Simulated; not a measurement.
Input file for the program:

Input:
```yaml
crystal:
  lattice:
    - [4.6664280696, 0.0, 0.0]
    - [0.0, 4.6664280696, 0.0]
    - [0.0, 0.0, 4.6664280696]
  atoms:
    - { symbol: Cs, position: [0.0, 0.0, 0.0] }
    - { symbol: I, position: [0.5, 0.5, 0.5] }
kpoints:
  mp_grid: { grid: [6, 6, 6] }
  band_path:
    path:
      - [[0.0, 0.0, 0.0], [0.0, 0.5, 0.0], [0.5, 0.5, 0.0], [0.0, 0.0, 0.0], [0.5, 0.5, 0.5], [0.0, 0.5, 0.0]]  # Γ-X-M-Γ-R-X
      - [[0.5, 0.5, 0.5], [0.5, 0.5, 0.0]]  # R-M
      - [VBM, CBM]
    npoints: 18
basis: { xc_grid: 2 }
hamiltonian:
  xc: pbe
  pseudopotentials: { kind: paw }
scf:
  n_extra_bands: 8
  convergence: { dr2_threshold: 0.0000000001 }
  occupations: { method: fixed }
checkpoint: { write: static.run }
output:
  forces: true
  stress: true
  eigenvalues: true
  cutoff_correction: 700 eV
  dos:
    e_range: [-15.0, 12.0]
    de: 0.05
    nscf_kmesh: { grid: [9, 9, 9] }
    projected: { site_lists: { cell: [Cs, I] } }
```

Output (shortened):

```
Pseudopotential: Cs, paw, valence charge 9
Pseudopotential: I, paw, valence charge 17
Functional definition: PBE
Crystal: 2 atoms, lattice volume = 101.614 Å³
Basis set: ecut = 420 eV, 1935 PW (Γ), exchange–correlation on 64×64×64 points (8 copies of the dense FFT grid, shifted against one another)
Bands: 21, of which v1, the nominal top of the filled ones, is band 13 counted from 1 (12 counted from 0)
Symmetry: 48 space group operations
Space group: Pm-3m (ITA 221), of the structure as read, at distance tolerance 4.7e-5 Å
k-points: 20 of 216
SCF iter   1: F=—  HF=-13186.752413 eV  |F-HF|=—  |Δ(HF+E_count)|=         —  Δρ=3.33e-4  dr2=7.35e-5  ethr=1.77e-3  ⟨swp⟩=6.7  Hψ=1893  notcnv=0  defer=114
preconditioner: auto → Resta (q_TF=auto, 2.174 Å⁻¹)
SCF iter   2: F=—  HF=-13186.752940 eV  |F-HF|=—  |Δ(HF+E_count)|=   5.27e-4  Δρ=2.06e-4  dr2=3.23e-5  ethr=2.83e-7  ⟨swp⟩=3.0  Hψ=1025  notcnv=0  defer=117
SCF iter   3: F=—  HF=-13186.753170 eV  |F-HF|=—  |Δ(HF+E_count)|=   2.30e-4  Δρ=7.06e-5  dr2=4.45e-6  ethr=1.24e-7  ⟨swp⟩=2.0  Hψ=677  notcnv=0  defer=115
SCF iter   4: F=—  HF=-13186.753169 eV  |F-HF|=—  |Δ(HF+E_count)|=   1.09e-6  Δρ=3.18e-5  dr2=4.23e-7  ethr=1.71e-8  ⟨swp⟩=2.0  Hψ=632  notcnv=0  defer=114
SCF iter   5: F=—  HF=-13186.753171 eV  |F-HF|=—  |Δ(HF+E_count)|=   2.42e-6  Δρ=6.19e-6  dr2=2.16e-8  ethr=1.63e-9  ⟨swp⟩=2.0  Hψ=632  notcnv=0  defer=109
SCF iter   6: F=—  HF=-13186.753171 eV  |F-HF|=—  |Δ(HF+E_count)|=   3.78e-8  Δρ=6.01e-7  dr2=3.34e-10  ethr=8.30e-11  ⟨swp⟩=3.0  Hψ=632  notcnv=0  defer=109
SCF iter   7: F=-13186.753171 eV  HF=-13186.753171 eV  |F-HF|=2.00e-11  |Δ(HF+E_count)|=  8.31e-10  Δρ=8.78e-8  dr2=6.14e-12  ethr=1.00e-12  ⟨swp⟩=12.8  Hψ=2795  notcnv=0
SCF 1 converged in 7 iterations: F = -13186.753171 eV  dr2 = 6.14e-12
NSCF: frozen V_eff on 20 k-points
NSCF: frozen V_eff on 20 k-points
NSCF: frozen V_eff on 20 k-points
NSCF: frozen V_eff on 18 k-points
NSCF: frozen V_eff on 8 k-points
NSCF: frozen V_eff on 8 k-points
NSCF: frozen V_eff on 8 k-points
NSCF: frozen V_eff on 8 k-points
NSCF: frozen V_eff on 3 k-points
NSCF: frozen V_eff on 129 k-points
NSCF: frozen V_eff on 35 k-points
SCF converged after 7 iterations
Free energy (F): -13186.753171 eV
Harris-Foulkes:  -13186.753171 eV  (|F-HF|=2.00e-11)
Internal energy: -13186.753171 eV  (E = F + TS)
E sigma→0 (E₀):  -13186.753171 eV
Estimated correction to a cutoff of 700 eV: -0.001083 eV
Fermi energy:    3.414799 eV
--- Per-component energies (eV) ---
  E_band       = -448.730751
  E_kinetic    = 331.074315
  E_local      = -2520.299639  (includes V_loc(G=0)·N_el)
  E_nonlocal   = -60.110216
  E_hartree    = 1247.358296
  E_xc         = -302.700798
  E_vxc        = -255.459174  (∫ρ·V_xc dr)
  E_paw        = -9883.725185  (= ΣΔE_a)
  E_vpaw       = -438.652595  (= ΣTr[D̂ρ^β])
  E_aug_tail   = -0.000010  (compensation charges beyond the density's cutoff)
  E_ewald      = -1998.349935
  E_smearing   =  0.000000  (= −TS)
  E_closure    =  0.000000  (closes the sum)
  Σ components = -13186.753171   (vs F -13186.753171, Δ=0.00e0)
  [band-id]    e_kinetic+e_local+e_nonlocal+2·e_hartree+e_vxc+e_vpaw+e_augmentation_tail = -448.730726   (vs E_band -448.730751, Δ=2.46e-5)
--- Forces (eV/Å), atoms counted from 1 ---
  atom   1  Cs     0.00000000     0.00000000     0.00000000
  atom   2  I      0.00000000     0.00000000     0.00000000
  max |Σ_I F_I| component: 0.0 eV/Å
--- Stress (GPa, compression-positive) ---
        0.000013       0.000000       0.000000
        0.000000       0.000013       0.000000
        0.000000       0.000000       0.000013
  P = ⅓ Tr σ = 0.0000 GPa (0.000 kbar)
--- Band table (eV; the first three rows and the last of 20) ---
  k-point 0: bands = ["-39.4281", "-39.4281", "-39.4281", "-39.4269", "-39.4269", "-17.0450", "-7.1431", "-3.7566", "-3.7566", "-3.7566", "3.3211", "3.3211", "3.3211", "7.1016", "7.6964", "7.6964", "11.0534", "11.0534", "11.0534", "13.4594", "13.4594"]
  k-point 1: bands = ["-39.4281", "-39.4281", "-39.4281", "-39.4269", "-39.4269", "-17.0404", "-7.1427", "-3.7928", "-3.7446", "-3.7446", "2.9058", "3.2944", "3.2944", "7.6536", "7.8516", "8.2253", "10.9649", "10.9649", "11.1666", "12.2423", "13.7925"]
  k-point 2: bands = ["-39.4282", "-39.4282", "-39.4281", "-39.4270", "-39.4269", "-17.0313", "-7.1436", "-3.8570", "-3.7202", "-3.7202", "2.2734", "3.2391", "3.2391", "8.2768", "8.7813", "9.3682", "10.8771", "10.9683", "10.9683", "11.4474", "12.8098"]
  k-point 19: bands = ["-39.4282", "-39.4282", "-39.4282", "-39.4268", "-39.4268", "-16.9941", "-6.9151", "-3.9665", "-3.9665", "-3.9665", "2.2655", "2.2655", "2.2655", "10.3990", "10.3990", "10.3990", "10.9917", "10.9917", "10.9917", "12.9075", "12.9075"]
```

Cost: very roughly 13 core-seconds on shared cores.

The cell was relaxed with PBE under the symmetry of its start. Spin–orbit coupling is left out wherever it is not named.

Potentials: the later of the program's two PAW sets.

The program is a plane-wave DFT code.
